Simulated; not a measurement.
A starting guess for ScSi:

```
CELL_PARAMETERS angstrom
      3.26862     0.00000     0.00000
      0.00000     3.26862     0.00000
      0.00000     0.00000     3.26862
ATOMIC_POSITIONS crystal
  Sc 0.00000 0.00000 0.00000
  Si 0.50000 0.50000 0.50000
```

**Question.** What pressure does the unnamed program at the PBE level (PAW) find here?

**Answer.** 4.7 GPa.

**Question.** Cell and atoms are relaxed under the start's symmetry. What changes?

**Answer.** The volume grows by 5.0 % and the energy changes by -12 meV/atom; space group Pm-3m. Structure at the end of this first relaxation, on a coarse k-mesh:
```
CELL_PARAMETERS angstrom
      3.32224     0.00000     0.00000
      0.00000     3.32224     0.00000
      0.00000     0.00000     3.32224
ATOMIC_POSITIONS crystal
  Sc 0.00000 0.00000 0.00000
  Si 0.50000 0.50000 0.50000
```

The cell is a constructed one: a structure type filled with these elements; neither database checked (COD, Materials Project) lists it. Whether it is the stable phase at ambient conditions was not checked. Symmetry was held in the PBE relaxation; whether a distortion lowers the energy is not shown. No spin polarisation was allowed.

Potentials: the later of the program's two PAW sets.
